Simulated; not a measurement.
Q: AlBW in space group Cmcm (No. 63; W on 4c, Al on 4c, B on 4c) is relaxed with PBE in a plane-wave PAW code. What lattice parameters of the conventional cell result?

A: a = 3.221 Å, b = 13.996 Å, c = 3.121 Å.

Q: Give the free coordinates with the occupied sites.

A: In one choice of origin and axes:

```csv
atom,site,symmetry,x,y,z
W,4c,m2m,0.0000,0.0902,0.7500
Al,4c,m2m,0.0000,0.6999,0.2500
B,4c,m2m,0.0000,0.5341,0.2500
```

Q: Is it a metal or does it have a gap at this level?

A: No gap at this level.

The measured cell (COD 4343329, doi:10.1021/acs.inorgchem.5b00049; 293 K, pressure taken as ambient) has 11.51 Å³ per atom; the computed volume differs by 1.9 %, which includes thermal expansion and zero-point motion.

The workflow started from an entry of the Crystallography Open Database (COD, 293 K). Its standing as an ambient phase is unchecked. The PBE relaxation kept the symmetry of its start; whether a distortion lowers the energy is not shown. No spin polarisation was allowed. Scalar-relativistic: spin–orbit coupling is off unless named, which matters more the heavier the elements.

Potentials: the later of the program's two PAW sets.
